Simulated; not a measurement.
A relaxed structure of GaCo. Space group Pm-3m (No. 221), CsCl type. These are PBE (plane waves to 420 eV, PAW, scalar-relativistic) values and carry that method's errors.

Space group Pm-3m (No. 221); a = 2.882 Å, b = 2.882 Å, c = 2.882 Å, α = 90.00°, β = 90.00°, γ = 90.00°

```tsv
atom	site	symmetry	x	y	z
Ga	1b	m-3m	0.5000	0.5000	0.5000
Co	1a	m-3m	0.0000	0.0000	0.0000
```

**Question.** Predict the magnetic moment from PBE.

**Answer.** Zero (the starting moments vanished).

No spin polarisation in the result: the starting moments vanished. A magnetic state may lie lower.

The run could not lose the symmetry of its start; a randomly shaken copy of 2 atoms returns to this structure.

All atoms sit on sites fixed by symmetry, so only the cell could relax.
